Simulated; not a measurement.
input.yaml:

```yaml
crystal:
  lattice:
    - [0.0, 2.7260971003, 2.7260971003]
    - [2.7260971003, 0.0, 2.7260971003]
    - [2.7260971003, 2.7260971003, 0.0]
  atoms:
    - { symbol: Ac, position: [0.0, 0.0, 0.0] }
basis:
  ecutwfc: 600
  ecutrho_ratio: 5
kpoints:
  mp_grid: { grid: [14, 14, 14] }
hamiltonian:
  xc: lda
scf:
  occupations: { method: gaussian, width: 0.05 }
output:
  forces: true
  stress: true
  eigenvalues: true
```

Q: Predict the main results.

A: Pressure 0.3 GPa, gap on the mesh zero (metallic) (LDA, scalar-relativistic).

Output, machine lines left out:

```
Pseudopotentials: kind: paw
Pseudopotential: Ac, paw, valence charge 21, recommended cutoff 590 eV (normal), Ac.paw
Crystal: 1 atoms, lattice volume = 40.519 Å³
Basis set: ecut = 600 eV, 1363 PW (Γ)
Bands: 15, of which v1, the nominal top of the filled ones, is band 11 counted from 1 (10 counted from 0)
Symmetry: 48 space group operations
Space group: Fm-3m (ITA 225), of the structure as read, at distance tolerance 3.4e-5 Å
k-points: 104 of 2744
Initial density: superposition of atomic densities (chi_scale 0.1, normalization cell)
Initial wavefunctions: pseudopotential atomic-orbital guess
Functional: x = slater, c = lda
```

SCF trace (energy estimate counted from the last row):
```tsv
iteration	ΔE (eV)	density residual (eV)
1	-0.024	5.45e-2
2	-0.009	2.21e-2
3	-1.0e-04	4.37e-4
4	0.000	1.56e-5
5	-1.0e-06	6.16e-7
6	0.000	1.84e-8
```

```
SCF 1 converged in 6 iterations: F = -15676.211080 eV  dr2 = 1.84e-8
SCF converged after 6 iterations
Free energy (F): -15676.211080 eV
E sigma→0 (E₀):  -15676.209581 eV
Entropy (-TS):   -0.002998 eV (-2.998 meV/atom)
Fermi energy:    13.977897 eV
--- Forces (eV/Å), atoms counted from 1 ---
  atom   1  Ac     0.00000000     0.00000000     0.00000000
--- Stress (GPa, compression-positive) ---
        0.283936       0.000000       0.000000
        0.000000       0.283936       0.000000
        0.000000       0.000000       0.283936
  P = ⅓ Tr σ = 0.2839 GPa (2.839 kbar)
```

Spin–orbit coupling, which matters for such heavy elements, is left out.

Of two timed runs behind this (LDA single point), the shorter took 2.1 s of wall time and the longer 7.3 s, on 4 threads (processor not recorded). The program was a development build.
